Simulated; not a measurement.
Polymorphs of TbTaO₄

Level of theory: DFT PBE, scalar-relativistic, plane waves, PAW, and for the lanthanide a 4f-in-core norm-conserving potential. Settings: cutoff 690 eV, Γ-centred meshes spaced at most about 0.3 Å⁻¹, and about 0.25 Å⁻¹ or finer for metals (2π included), Gaussian smearing. Spin is collinear in cells that carry moments; the others ran without spin or lost their moments.

The zero of energy is the elements' standard structures at the same level (O₂ as a molecule); no fitted shifts are applied.

All energies are static (0 K, no zero-point motion). Larger cells and other orderings weren't all tried, so the list isn't exhaustive. These runs have no spin–orbit coupling, which can matter for Ta. Kohn–Sham gaps at this level usually fall short of measured ones. The magnetic state reached may not be the lowest.

Invented guesses were relaxed alike, and ends that match in structure, energy and magnetic state were merged. ΔE counts from the first row. Coordination counts O atoms around Ta and Tb (those within 1.25 times the shortest such distance or 1.15 times the sum of covalent radii, 1.27 where that leaves under three). The ends were matched against large subsets of the Crystallography Open Database and the Materials Project, so a missing match doesn't prove that a structure is unreported.

```tsv
#	reached from	type and space group	atoms	Å³/atom	coordination	ΔE (meV/atom)	gap on mesh (eV)	moments	in databases
1	TlBiF4 type (P4/mmm)	P4/mmm (No. 123)	6	11.4	Tb 8, Ta 8	0	1.60	none	no match
2	Hf4AgPd type (P4/mmm)	P4/mmm (No. 123)	6	10.1	Tb 10, Ta 10	879	0.00	none	no match
3	MgInCu4 type (F-43m)	F-43m (No. 216)	6	11.3	Tb 12, Ta 12	3228	0.00	parallel, 0.6 μB	no match
```

The lowest: Space group P4/mmm (No. 123), tetragonal, a = 3.596 Å, c = 5.296 Å. Tb is surrounded by 8 O at 2.32 Å, 4 Tb at 3.60 Å and 8 Ta at 3.67 Å; Ta has 8 O at 2.16 Å, 4 Ta at 3.60 Å and 8 Tb at 3.67 Å; O has 2 Ta at 2.16 Å, 2 Tb at 2.32 Å, 1 O at 2.38 Å and 4 O at 2.54 Å. Its energy over the elements is −2.983 eV/atom. A negative formation energy is needed for stability but isn't enough: competing phases decide. An observed structure of this formula, if there is one, may be missing.

Space group P4/mmm (No. 123). a = 3.596 Å, b = 3.596 Å, c = 5.296 Å, α = 90.00°, β = 90.00°, γ = 90.00°
| atom | site | symmetry | x | y | z |
| --- | --- | --- | --- | --- | --- |
| Tb | 1a | 4/mmm | 0.0000 | 0.0000 | 0.0000 |
| Ta | 1d | 4/mmm | 0.5000 | 0.5000 | 0.5000 |
| O | 4i | 2mm. | 0.5000 | 0.0000 | 0.7245 |

The second: Space group P4/mmm (No. 123), tetragonal, a = 2.996 Å, c = 6.783 Å. Around Tb lie 10 O at 2.37–2.42 Å and 4 Tb at 3.00 Å; Ta has 2 O at 2.22 Å and 8 O at 2.35 Å; around O on its first site lie 1 Ta at 2.22 Å, 5 O at 2.35–2.43 Å and 4 Tb at 2.42 Å; O on its second site has 1 O at 2.03 Å, 4 Ta at 2.35 Å, 1 Tb at 2.37 Å and 4 O at 2.43 Å. Counting O atoms around Ta and Tb, the first has Tb 8, Ta 8 and the second has Tb 10, Ta 10. Cells relaxed within their symmetry can be saddle points. Some types were kept out of the candidates beforehand, so the set may lack a known form.

The lanthanide is trivalent by construction, without f bands, f moments or other valences. The reference runs of the other elements, and any phases without the lanthanide, used 420 eV, which shifts energies against them by under 10 meV/atom. The lanthanide's reference is the lowest of its hcp, dhcp and fcc cells.
